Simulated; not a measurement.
An input:

Input:
```yaml
crystal:
  lattice:
    - [2.8019706343, 1.6185865471, 0.0]
    - [-2.8019706343, 1.6185865471, 0.0]
    - [-1.8666621141, 0.0, 5.2907493609]
  atoms:
    - { symbol: Ce, position: [0.2501492469, 0.7498507531, 0.2500019578] }
    - { symbol: Ce, position: [0.7498507531, 0.2501492469, 0.7499980422] }
kpoints:
  mp_grid: { grid: [15, 15, 8] }
basis: { xc_grid: 2 }
hamiltonian:
  xc: pbesol
  pseudopotentials: { kind: paw }
scf:
  occupations: { method: gaussian, width: 0.1 }
relax:
  f_tol: 0.01
  max_steps: 60
  cell: { stress_tol: 0.008 }
output: { eigenvalues: true }
```

Problem. How many symmetry operations and irreducible k-points will the run report?

Solution. 4 operations, 488 of 1800 k-points.

Problem. With a cutoff of 420 eV, how many plane waves at Γ?

Solution. 923.

It took around 2.8 core-minutes (rough) on shared server cores.

Space group I4/mmm (nearly fcc (Cu type)). The cell lies within 0.08 Å of space group Fm-3m (fcc (Cu type)), so the lower symmetry may be a remainder of the relaxation. The cell was relaxed with PBEsol under the symmetry of its start. No spin polarisation was allowed. The 4f shell is in the valence. No Hubbard U is applied. Point labels and valley counts follow the cell and symmetry of the run, lower than the named group. Scalar-relativistic: spin–orbit coupling is off unless named, which matters more the heavier the elements.

Potentials: the later of the program's two PAW sets.

The program is a plane-wave DFT code.
